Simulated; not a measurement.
The relaxed structure here is a generated cell of In: the first start was made by placing the elements on the sites of a structure type, and the end was not matched to a known phase here, so it may be hypothetical. Known forms of In include space group No. 139.

One stationary structure of In. Space group Pa-3 (No. 205). Calculation: r2SCAN (plane waves to 500 eV, PAW, scalar-relativistic).

Space group Pa-3 (No. 205); a = 5.999 Å, b = 5.999 Å, c = 5.999 Å, α = 90.00°, β = 90.00°, γ = 90.00°

```csv
atom,site,symmetry,x,y,z
In,8c,.3.,0.1573,0.1573,0.1573
```

```json
{
  "volume_per_atom": "26.99 Å³",
  "band_gap": "no gap (metallic)",
  "Density of states at the Fermi level": "about 0.46 states/eV/atom (0.05 eV Fermi–Dirac broadening, 8×8×8 k-mesh)",
  "shortest_distances": "In–In 3.20 Å",
  "k-mesh": "8×8×8"
}
```

Band energies at high-symmetry points (eV from the Fermi level; labels of this space group; no spin-orbit coupling), from −5 eV up to 2.5 eV:

```
point                                                                                 energies
-----  ---------------------------------------------------------------------------------------
Γ       -4.69 -4.69 -4.69 -0.82 -0.82 -0.82 -0.42 -0.29 -0.29 -0.29 -0.08 -0.08 0.95 0.95 0.95
X      -4.31 -4.31 -4.26 -4.26 -3.85 -3.85 -2.63 -2.63 0.29 0.29 0.43 0.43 0.96 0.96 1.26 1.26
M                          -3.20 -3.20 -3.20 -3.20 -1.94 -1.94 -1.94 -1.94 1.92 1.92 1.92 1.92
R                                                      2.41 2.41 2.41 2.41 2.52 2.52 2.52 2.52
X1     -4.31 -4.31 -4.26 -4.26 -3.85 -3.85 -2.63 -2.63 0.29 0.29 0.43 0.43 0.96 0.96 1.26 1.26
```

No spin polarisation in the result.

The run could not lose the symmetry of its start, so the end can be a saddle point.
